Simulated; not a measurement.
# From a trial cell to the properties of AuCu3-type ThRh3

Computed with an electronic-structure code (plane waves, PAW, 420 eV cutoff): LDA, scalar-relativistic, no spin polarisation, Γ-centred 8×8×8 mesh, 0.05 eV Gaussian smearing. The datasets are the program's generated set soft_2.

The start was a prototype's sites filled with these elements; the Crystallography Open Database holds the compound in this structure.

The start:

```yaml
crystal:
  lattice:
    - [4.25373, 0.00000, 0.00000]
    - [0.00000, 4.25373, 0.00000]
    - [0.00000, 0.00000, 4.25373]
  atoms:
    - { symbol: Th, position: [0.00000, 0.00000, 0.00000] }
    - { symbol: Rh, position: [0.00000, 0.50000, 0.50000] }
    - { symbol: Rh, position: [0.50000, 0.50000, 0.00000] }
    - { symbol: Rh, position: [0.50000, 0.00000, 0.50000] }
```

The runs in order:

```tsv
run	level	k-mesh	kind	V (Å³/atom)	P (GPa)	E − E(final) (meV/atom)	gap on the mesh (eV)
1	LDA	8×8×8	fixed cell	19.24	-22.4	219.1	metal
2	LDA	8×8×8	fixed cell	18.28	-16.9	100.4	metal
3	LDA	8×8×8	fixed cell	17.37	-9.7	23.4	metal
4	LDA	8×8×8	fixed cell	16.84	-4.3	0.0	metal
```

At this volume the pressure is -4.3 GPa, so the search was stopped short, and this level's equilibrium lies at a smaller volume.

The final structure (symmetry read at 0.01 Å). The structure is cubic, space group Pm-3m (No. 221). Conventional cell: a = 4.069 Å, b = 4.069 Å, c = 4.069 Å, α = 90.00°, β = 90.00°, γ = 90.00°. Th (site symmetry m-3m) is surrounded by 12 Rh at 2.88 Å. Rh (site symmetry 4/mmm) has 4 Th at 2.88 Å and 8 Rh at 2.88 Å as nearest neighbours. (Shells end 15 % past the nearest neighbour.)

At the final geometry the gap, band path included, is zero (metallic). The runs in the table took roughly 0.7 core-minutes.

**What lies behind the numbers.**

With 63 valence electrons in the calculation's cell and no magnetic order, the bands, two electrons each, can't all be full or empty: band theory demands a metal. (Only strong correlation, outside this picture, could make a Mott insulator of it.)

No spin–orbit coupling, a notable omission for heavy elements.
